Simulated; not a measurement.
An input:

Input:
```yaml
crystal:
  lattice:
    - [4.8460743184, 0.0, 0.0]
    - [-2.4230371592, 4.1968234683, 0.0]
    - [0.0, 0.0, 3.9490602349]
  atoms:
    - { symbol: Ce, position: [0.0, 0.0, 0.0] }
    - { symbol: Ni, position: [0.0, 0.5, 0.5] }
    - { symbol: Ni, position: [0.5, 0.0, 0.5] }
    - { symbol: Ni, position: [0.5, 0.5, 0.5] }
    - { symbol: Ni, position: [0.3333333333, 0.6666666667, 0.0] }
    - { symbol: Ni, position: [0.6666666667, 0.3333333333, 0.0] }
kpoints:
  mp_grid: { grid: [10, 10, 10] }
hamiltonian:
  xc: r2scan
  pseudopotentials: { kind: paw }
magnetization: { spin_polarized: true }
scf:
  occupations: { method: gaussian, width: 0.1 }
relax:
  f_tol: 0.01
  max_steps: 60
  cell: { stress_tol: 0.015 }
output: { eigenvalues: true, populations: true }
```

Q: How many symmetry operations and irreducible k-points will the run report?

A: 24 operations, 84 of 1000 k-points.

Q: With a cutoff of 500 eV, how many plane waves at Γ?

A: 2037.

It took about 11 core-minutes (a rough figure) on shared server cores.

Space group P6/mmm. The workflow started from a Materials Project entry (that database holds measured and hypothetical structures alike); the Crystallography Open Database files this formula in space group No. 191, but the cells were not matched. Its standing as an ambient phase is unchecked. The cell was relaxed with r²SCAN under the symmetry of its start, which the spin order leaves whole; its stability against distortions is not shown here. The run started spin-polarised, from site moments left out of the input above, and ended ferrimagnetic, with Ce opposite to Ni; the last run of the workflow is also ferrimagnetic, chosen from 2 collinear starts compared on coarse meshes (ties went to the first, and starts can fall back to one state), not a proven ground state. The 4f shell is in the valence, and the state reached may lie above the lowest one. No Hubbard U is applied. Scalar-relativistic: spin–orbit coupling is off unless named, which matters more the heavier the elements.

Potentials: the later of the program's two PAW sets.

The program is a plane-wave DFT code.
